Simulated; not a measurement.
Be2Cd2S: balancing the decomposition

Level of theory: DFT PBE, scalar-relativistic, plane waves, PAW. All cells share a 420 eV cutoff and Γ-centred k meshes spaced at most about 0.3 Å⁻¹ (about 0.25 or finer for metals, 2π included). No spin polarisation.

The zero of energy is the elements' standard structures at the same level; no fitted shifts are applied.

These are static total energies at zero pressure. The reference form of S is held partly by dispersion forces, which this level lacks.

A trial structure of Be2Cd2S (reached from: random cell; relaxed: space group Pmmm (No. 47), a = 3.158 Å, b = 4.955 Å, c = 6.992 Å) has a formation energy of 0.101 eV/atom. At its composition the lowest mixture among the elements and 4 reference phases computed alike (others may be missing) consists of these:

| phase | source | ΔE_f (eV/atom) |
| --- | --- | --- |
| Be (solid) | element | 0.000 |
| Cd (solid) | element | -0.006 |
| BeS (F-43m) | COD | -1.070 |

The lowest database cell of Cd (-0.006) lies slightly below the reference, hence the non-zero entry.

Problem. Write the balanced decomposition and find its energy per atom, per formula unit and per mole of formula units.

Solution. Balancing Be, Cd and S gives Be2Cd2S → Be + 2 Cd + BeS. The left side holds 5 atoms, and the products take 1/5 (Be), 2/5 (Cd) and 2/5 (BeS) of them. The mixture therefore lies at 1/5 × (0.000) + 2/5 × (-0.006) + 2/5 × (-1.070) = -0.430 eV/atom. The reaction energy is -0.430 − (0.101) = -0.531 eV/atom. Times 5 atoms that is -2.655 eV per Be2Cd2S, and times 96.485 it is -256 kJ per mole of Be2Cd2S. Decomposition is downhill, so the trial structure is unstable against this mixture.
